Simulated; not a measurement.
A run. Input:

Input:
```yaml
crystal:
  lattice:
    - [4.2891646331, 0.0, 0.0]
    - [-2.1445823166, 3.7145255333, 0.0]
    - [0.0, 0.0, 5.2987429774]
  atoms:
    - { symbol: La, position: [0.3333333333, 0.6666666667, 0.25] }
    - { symbol: La, position: [0.6666666667, 0.3333333333, 0.75] }
    - { symbol: F, position: [0.3333333333, 0.6666666667, 0.75] }
    - { symbol: F, position: [0.6666666667, 0.3333333333, 0.25] }
kpoints:
  mp_grid: { grid: [11, 11, 8] }
basis: { xc_grid: 2 }
hamiltonian:
  xc: pbesol
  pseudopotentials: { kind: paw }
scf:
  occupations: { method: gaussian, width: 0.05 }
relax:
  f_tol: 0.002
  max_steps: 60
  cell: { stress_tol: 0.008 }
output: { eigenvalues: true }
```

Output (shortened):

```
Pseudopotential: La, paw, valence charge 11
Pseudopotential: F, paw, valence charge 7
Functional definition: PBEsol
Crystal: 4 atoms, lattice volume = 84.421 Å³
Basis set: ecut = 420 eV, 1631 PW (Γ), exchange–correlation on 60×60×72 points (8 copies of the dense FFT grid, shifted against one another)
Bands: 22, of which v1, the nominal top of the filled ones, is band 18 counted from 1 (17 counted from 0)
Symmetry: 24 space group operations
Space group: P63/mmc (ITA 194), of the structure as read, at distance tolerance 4.4e-5 Å
k-points: 80 of 968
SCF iter   1: F=—  HF=-13927.670925 eV  |F-HF|=—  |Δ(HF+E_count)|=         —  Δρ=1.23e-2  dr2=8.95e-2  ethr=1.77e-3  ⟨swp⟩=6.0  Hψ=8688  notcnv=0
preconditioner: auto → Kerker (q_TF=auto, 2.367 Å⁻¹)
SCF iter   2: F=—  HF=-13927.649225 eV  |F-HF|=—  |Δ(HF+E_count)|=   2.17e-2  Δρ=3.85e-3  dr2=1.78e-2  ethr=2.49e-4  ⟨swp⟩=3.1  Hψ=4286  notcnv=0  defer=5
SCF iter   3: F=—  HF=-13927.646146 eV  |F-HF|=—  |Δ(HF+E_count)|=   3.08e-3  Δρ=2.15e-3  dr2=5.25e-3  ethr=4.95e-5  ⟨swp⟩=4.2  Hψ=3517  notcnv=0  defer=5
SCF iter   4: F=—  HF=-13927.645086 eV  |F-HF|=—  |Δ(HF+E_count)|=   1.06e-3  Δρ=5.61e-4  dr2=4.45e-4  ethr=1.46e-5  ⟨swp⟩=3.4  Hψ=3322  notcnv=0  defer=5
SCF iter   5: F=—  HF=-13927.644959 eV  |F-HF|=—  |Δ(HF+E_count)|=   1.27e-4  Δρ=1.65e-4  dr2=3.71e-5  ethr=1.24e-6  ⟨swp⟩=2.0  Hψ=2003  notcnv=0  defer=5
SCF iter   6: F=—  HF=-13927.644910 eV  |F-HF|=—  |Δ(HF+E_count)|=   4.88e-5  Δρ=3.71e-5  dr2=1.27e-6  ethr=1.03e-7  ⟨swp⟩=2.1  Hψ=3194  notcnv=0  defer=5
SCF iter   7: F=-13927.644910 eV  HF=-13927.644910 eV  |F-HF|=1.07e-8  |Δ(HF+E_count)|=   2.57e-8  Δρ=7.22e-6  dr2=5.43e-8  ethr=2.78e-10  ⟨swp⟩=7.2  Hψ=10638  notcnv=0
SCF 1 converged in 7 iterations: F = -13927.644910 eV  dr2 = 5.43e-8
relax step   1: F+E_penalty+E_count = -13927.64491016 eV  Δ(F+E_penalty+E_count) = +0.000e0 eV  max|allowed force component| = 9.599e-17 eV/Å  Δτ_max = 0.0000 Å  P = -0.028 GPa  Ω = 84.421 Å³  (7 SCF iters, dr2 threshold 1.00e-7 eV, accepted)
Crystal: 4 atoms, lattice volume = 84.341 Å³
iter 1 solved again at ethr=4.38e-8 eV; its pass at ethr=3.10e-3 eV (dr2=1.58e-5 eV) is discarded
SCF iter   1: F=—  HF=-13927.645129 eV  |F-HF|=—  |Δ(HF+E_count)|=         —  Δρ=1.38e-4  dr2=1.88e-5  ethr=4.38e-8  ⟨swp⟩=2.5  Hψ=12764  notcnv=0
preconditioner: auto → Kerker (q_TF=auto, 2.367 Å⁻¹)
SCF iter   2: F=—  HF=-13927.645078 eV  |F-HF|=—  |Δ(HF+E_count)|=   5.07e-5  Δρ=7.02e-5  dr2=2.90e-6  ethr=4.38e-8  ⟨swp⟩=2.0  Hψ=2962  notcnv=0
SCF iter   3: F=—  HF=-13927.645077 eV  |F-HF|=—  |Δ(HF+E_count)|=   6.37e-7  Δρ=3.11e-5  dr2=9.93e-7  ethr=8.05e-9  ⟨swp⟩=1.1  Hψ=1872  notcnv=0
SCF iter   4: F=-13927.645077 eV  HF=-13927.645077 eV  |F-HF|=4.60e-9  |Δ(HF+E_count)|=   2.61e-7  Δρ=5.93e-6  dr2=1.61e-8  ethr=4.72e-11  ⟨swp⟩=4.8  Hψ=9765  notcnv=0
SCF 2 converged in 4 iterations: F = -13927.645077 eV  dr2 = 1.61e-8
relax step   2: F+E_penalty+E_count = -13927.64507724 eV  Δ(F+E_penalty+E_count) = -1.671e-4 eV  max|allowed force component| = 4.626e-17 eV/Å  Δτ_max = 0.0000 Å  P = +0.032 GPa  Ω = 84.341 Å³  energy of the carried Pulay correction = +1.502e-4 eV  (4 SCF …
Crystal: 4 atoms, lattice volume = 84.370 Å³
iter 1 solved again at ethr=4.75e-9 eV; its pass at ethr=3.10e-3 eV (dr2=1.71e-6 eV) is discarded
SCF iter   1: F=—  HF=-13927.645072 eV  |F-HF|=—  |Δ(HF+E_count)|=         —  Δρ=4.54e-5  dr2=2.14e-6  ethr=4.75e-9  ⟨swp⟩=2.2  Hψ=12719  notcnv=0
preconditioner: auto → Kerker (q_TF=auto, 2.367 Å⁻¹)
SCF iter   2: F=—  HF=-13927.645025 eV  |F-HF|=—  |Δ(HF+E_count)|=   4.71e-5  Δρ=2.39e-5  dr2=3.48e-7  ethr=4.75e-9  ⟨swp⟩=2.0  Hψ=3029  notcnv=0
SCF iter   3: F=—  HF=-13927.645025 eV  |F-HF|=—  |Δ(HF+E_count)|=   6.99e-8  Δρ=1.13e-5  dr2=1.66e-7  ethr=9.66e-10  ⟨swp⟩=1.1  Hψ=1857  notcnv=0
SCF iter   4: F=—  HF=-13927.645025 eV  |F-HF|=—  |Δ(HF+E_count)|=   5.80e-8  Δρ=2.48e-6  dr2=4.72e-9  ethr=4.60e-10  ⟨swp⟩=2.2  Hψ=2621  notcnv=0
SCF iter   5: F=-13927.645025 eV  HF=-13927.645025 eV  |F-HF|=2.07e-10  |Δ(HF+E_count)|=  5.60e-10  Δρ=7.03e-7  dr2=3.72e-10  ethr=1.18e-11  ⟨swp⟩=4.9  Hψ=6543  notcnv=0
SCF 3 converged in 5 iterations: F = -13927.645025 eV  dr2 = 3.72e-10
relax step   3: F+E_penalty+E_count = -13927.64502492 eV  Δ(F+E_penalty+E_count) = +5.232e-5 eV  max|allowed force component| = 2.429e-17 eV/Å  Δτ_max = 0.0000 Å  P = +0.002 GPa  Ω = 84.370 Å³  energy of the carried Pulay correction = +9.352e-5 eV  (5 SCF …
Crystal: 4 atoms, lattice volume = 84.370 Å³
iter 1 solved again at ethr=2.71e-7 eV; its pass at ethr=3.10e-3 eV (dr2=9.75e-5 eV) is discarded
SCF iter   1: F=—  HF=-13927.644982 eV  |F-HF|=—  |Δ(HF+E_count)|=         —  Δρ=7.81e-6  dr2=1.17e-8  ethr=2.71e-7  ⟨swp⟩=4.1  Hψ=14498  notcnv=0
preconditioner: auto → Kerker (q_TF=auto, 2.367 Å⁻¹)
SCF iter   2: F=—  HF=-13927.644935 eV  |F-HF|=—  |Δ(HF+E_count)|=   4.71e-5  Δρ=5.12e-6  dr2=7.27e-9  ethr=3.26e-11  ⟨swp⟩=3.6  Hψ=4713  notcnv=0
SCF iter   3: F=—  HF=-13927.644935 eV  |F-HF|=—  |Δ(HF+E_count)|=   1.47e-9  Δρ=2.44e-6  dr2=7.77e-10  ethr=2.02e-11  ⟨swp⟩=2.0  Hψ=2838  notcnv=0
SCF iter   4: F=—  HF=-13927.644935 eV  |F-HF|=—  |Δ(HF+E_count)|=   2.42e-9  Δρ=6.94e-7  dr2=7.15e-11  ethr=2.16e-12  ⟨swp⟩=2.0  Hψ=3024  notcnv=0
SCF iter   5: F=—  HF=-13927.644935 eV  |F-HF|=—  |Δ(HF+E_count)|=  2.55e-10  Δρ=7.29e-8  dr2=4.09e-12  ethr=1.00e-12  ⟨swp⟩=2.0  Hψ=1975  notcnv=0
SCF iter   6: F=—  HF=-13927.644935 eV  |F-HF|=—  |Δ(HF+E_count)|=  9.09e-12  Δρ=3.69e-8  dr2=1.04e-12  ethr=1.00e-12  ⟨swp⟩=7.8  Hψ=8702  notcnv=0
SCF iter   7: F=-13927.644935 eV  HF=-13927.644935 eV  |F-HF|=0.00e0  |Δ(HF+E_count)|=  1.82e-12  Δρ=6.34e-9  dr2=3.22e-14  ethr=1.00e-12  ⟨swp⟩=5.3  Hψ=6616  notcnv=0
SCF 4 converged in 7 iterations: F = -13927.644935 eV  dr2 = 3.22e-14
relax step   4: F+E_penalty+E_count = -13927.64493538 eV  Δ(F+E_penalty+E_count) = +8.953e-5 eV  max|allowed force component| = 2.429e-17 eV/Å  Δτ_max = 0.0000 Å  P =  0.000 GPa  Ω = 84.370 Å³  stress off target by 6.02e-3 GPa  SCF on the basis re-selected at …
basis re-selected at this cell: Δ(F+E_penalty+E_count) = +8.953e-5 eV, ΔP = -0.002 GPa vs the last step
the relaxation is at rest under the 24 symmetry operations that the run kept from its start: a minimum is not shown …
SCF converged after 7 iterations
Free energy (F): -13927.644935 eV
Harris-Foulkes:  -13927.644935 eV  (|F-HF|=0.00e0)
Internal energy: -13927.642087 eV  (E = F + TS)
E sigma→0 (E₀):  -13927.643511 eV
Entropy (-TS):   -0.002848 eV (-0.712 meV/atom)
Fermi energy:    11.677966 eV
--- Per-component energies (eV) ---
  E_band       = -123.245730
  E_kinetic    = 798.536617
  E_local      = -1967.387717  (includes V_loc(G=0)·N_el)
  E_nonlocal   = 345.260999
  E_hartree    = 730.780063
  E_xc         = -433.610120
  E_vxc        = -497.065237  (∫ρ·V_xc dr)
  E_paw        = -11047.082192  (= ΣΔE_a)
  E_vpaw       = -264.154567  (= ΣTr[D̂ρ^β])
  E_aug_tail   = 0.004050  (compensation charges beyond the density's cutoff)
  E_ewald      = -2354.567692
  E_core_change = 0.423904  (= ΣΔE_core)
  E_smearing   = -0.002848  (= −TS)
  E_closure    = 0.000000  (closes the sum)
  Σ components = -13927.644935   (vs F -13927.644935, Δ=0.00e0)
  [band-id]    e_kinetic+e_local+e_nonlocal+2·e_hartree+e_vxc+e_vpaw+e_augmentation_tail = -123.245730   (vs E_band -123.245730, Δ=2.34e-7)
--- Forces (eV/Å), atoms counted from 1 ---
  atom   1  La     0.00000000     0.00000000     0.00000000
  atom   2  La     0.00000000     0.00000000     0.00000000
  atom   3  F      0.00000000     0.00000000     0.00000000
  atom   4  F      0.00000000     0.00000000     0.00000000
  max |Σ_I F_I| component: 1.85e-17 eV/Å
--- Stress (GPa, compression-positive) ---
        0.002511       0.000000       0.000000
        0.000000       0.002511       0.000000
        0.000000       0.000000      -0.006015
  P = ⅓ Tr σ = -0.0003 GPa (-0.003 kbar)
--- Band table (eV; the first three rows and the last of 80) ---
  k-point 0: bands = ["-21.8833", "-21.4762", "-14.8062", "-14.5672", "-6.4465", "-5.5812", "-5.5812", "-5.0463", "-5.0463", "-4.8612", "3.2324", "3.2324", "3.5955", "3.5955", "3.6843", "4.2615", "10.0345", "11.7408", "11.7408", "12.8101", "12.8101", "12.8371"]
  k-point 1: bands = ["-21.8676", "-21.4912", "-14.8074", "-14.5857", "-6.3510", "-5.5614", "-5.5614", "-5.0672", "-5.0672", "-4.8718", "3.2373", "3.2373", "3.5609", "3.5737", "3.5737", "4.1324", "10.1768", "11.8308", "11.8308", "12.7522", "12.8311", "12.8311"]
  k-point 2: bands = ["-21.8227", "-21.5343", "-14.8058", "-14.6345", "-6.0886", "-5.5049", "-5.5049", "-5.1265", "-5.1265", "-4.9280", "3.2562", "3.2562", "3.3040", "3.5149", "3.5149", "3.8069", "10.5362", "12.0707", "12.0707", "12.4737", "12.8762", "12.8762"]
  k-point 79: bands = ["-21.5812", "-21.5812", "-15.0486", "-15.0486", "-5.6581", "-5.6581", "-5.4182", "-5.4182", "-4.7690", "-4.7690", "2.9409", "2.9409", "3.2846", "3.2846", "4.1935", "4.1935", "11.1247", "11.1247", "12.5563", "12.5563", "12.9206", "12.9206"]
--- Relaxed structure (3 steps of the walk, 3 accepted, 1 SCFs on fresh bases) ---
  F+E_penalty+E_count = -13927.64493538 eV   max|allowed force component| = 2.429e-17 eV/Å   (the final SCF, on the basis selected at the relaxed cell)
  cell:  # Å, volume = 84.3701 Å³
    - [4.2899421672038685, 2.887268643179885e-11, 0.0]
    - [-2.1449710836269387, 3.7151988975501835, 0.0]
    - [0.0, 0.0, 5.29365098724825]
  atoms:
    - { symbol: La, position: [0.3333333333333333, 0.6666666666666667, 0.24999999999999997] }
    - { symbol: La, position: [0.6666666666666667, 0.3333333333333334, 0.75] }
    - { symbol: F, position: [0.3333333333333333, 0.6666666666666667, 0.75] }
    - { symbol: F, position: [0.6666666666666667, 0.3333333333333334, 0.24999999999999997] }
```

Cost: very roughly 50 core-seconds on shared cores.

Space group P6_3/mmc. The first step of the workflow began from a Materials Project structure, measured or hypothetical; the Crystallography Open Database copy checked does not list it. Its standing as an ambient phase is unchecked. The PBEsol relaxation kept the symmetry of its start; whether a distortion lowers the energy is not shown. Spin–orbit coupling is left out wherever it is not named.

Potentials: the later of the program's two PAW sets.

The program is a plane-wave DFT code.
